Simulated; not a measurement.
**Structure search: one TaNbN₂ candidate**

Theory: DFT PBE, scalar-relativistic, plane waves, PAW. Cutoff 420 eV, Gaussian smearing, Γ-centred meshes. Cell and atoms relax first on a coarse mesh, the cell is then made exact in the group found at 0.06 to 0.08 Å, and last on a converged mesh; the steps can't lower the symmetry of their start. No spin polarisation.

This trial cell of TaNbN₂ was written down by chemical analogy (P31m, No. 157). Its size is a guess.

```
Ta Nb N
1.0
     5.20176    0.00000    0.00000
    -2.60088    4.50486    0.00000
     0.00000    0.00000    5.85323
Ta Nb N
3 3 6
Direct
  0.00000 0.00000 0.00000
  0.66667 0.33333 0.25000
  0.33333 0.66667 0.25000
  0.00000 0.00000 0.50000
  0.66667 0.33333 0.75000
  0.33333 0.66667 0.75000
  0.00000 0.39200 0.50000
  0.60800 0.60800 0.50000
  0.39200 0.00000 0.50000
  0.00000 0.39200 0.00000
  0.60800 0.60800 0.00000
  0.39200 0.00000 0.00000
```

Energies over the elements count from the elements' standard structures at the same level (N₂ as a molecule), with no fitted energy shifts.

Q: Describe the relaxed structure.

A: The symmetry stays P31m (No. 157). The volume per atom grows by 1.0 %, from 11.4 to 11.5 Å³. The shortest distance goes from 2.04 Å (Nb–N and Ta–N) to 2.04 Å (Ta–N). Conventional cell: a = 5.236 Å, c = 5.836 Å. Around Ta on a site of symmetry 3m lie 3 N at 2.04 Å, 2 Nb at 2.88–2.95 Å, 3 N at 3.19 Å, 6 Ta at 3.35 Å and 6 Nb at 3.37 Å; Ta on a site of symmetry 3 has 6 N at 2.16–2.17 Å, 2 Nb at 2.91–2.93 Å, 3 Ta at 3.02 Å, 3 Nb at 3.35 Å and 3 Ta at 3.35 Å; Nb on a site of symmetry 3m is surrounded by 3 N at 2.06 Å, 2 Ta at 2.88–2.95 Å, 3 N at 3.18 Å, 6 Ta at 3.35 Å and 6 Nb at 3.36 Å; Nb on a site of symmetry 3 has 6 N at 2.18–2.19 Å, 2 Ta at 2.91–2.93 Å, 3 Nb at 3.02 Å, 3 Nb at 3.36 Å and 3 Ta at 3.37 Å; around N on its first site lie 1 Nb at 2.06 Å, 2 Ta at 2.16 Å and 2 Nb at 2.18 Å; 1 more site not described.

```cif
data_structure
_symmetry_space_group_name_H-M 'P31m'
_symmetry_Int_Tables_number 157
_cell_length_a 5.2358
_cell_length_b 5.2358
_cell_length_c 5.8358
_cell_angle_alpha 90.000
_cell_angle_beta 90.000
_cell_angle_gamma 120.000
_cell_volume 138.55
loop_
_atom_site_label
_atom_site_type_symbol
_atom_site_symmetry_multiplicity
_atom_site_Wyckoff_symbol
_atom_site_fract_x
_atom_site_fract_y
_atom_site_fract_z
_atom_site_occupancy
Ta1 Ta 1 a 0.00000 0.00000 0.00342 1
Ta2 Ta 2 b 0.66667 0.33333 0.25091 1
Nb1 Nb 1 a 0.00000 0.00000 0.49708 1
Nb2 Nb 2 b 0.66667 0.33333 0.74893 1
N1 N 3 c 0.00000 0.39270 0.49741 1
N2 N 3 c 0.00000 0.39021 0.00253 1
```

Q: Give its energy and gap.

A: The energy over the elements is −1.16 eV/atom and the gap on the 6×6×6 mesh of the 12-atom cell is 0 eV (the bands meet within 0.015 eV).

It lies below the elements, which doesn't yet make it stable against other compounds or structures.

The last run used Gaussian smearing of 0.10 eV. Spin–orbit coupling, which can matter for Ta, is left out. The zero gap may come from the functional, which often closes small gaps, or the cell may be a true semimetal. A later test with randomly moved atoms came back to the same energy, though modes that don't fit the test's cell weren't probed.

Wall times with 12 atoms in the input, where recorded: PBE single point (2 runs), 33 to 34 s each; PBE cell relaxation (2 runs), 11 to 93 s each. They ran on one thread of Intel Xeon 6975P-C (Granite Rapids). Launch command: `dft run input.yaml --threads 1 --pin off --max-ram 2560MiB --backend cpu --events-out ev --progress --plain --runs-dir out`. Each time covers all that its run computed. The hosts were shared with other jobs. The program was a development build.
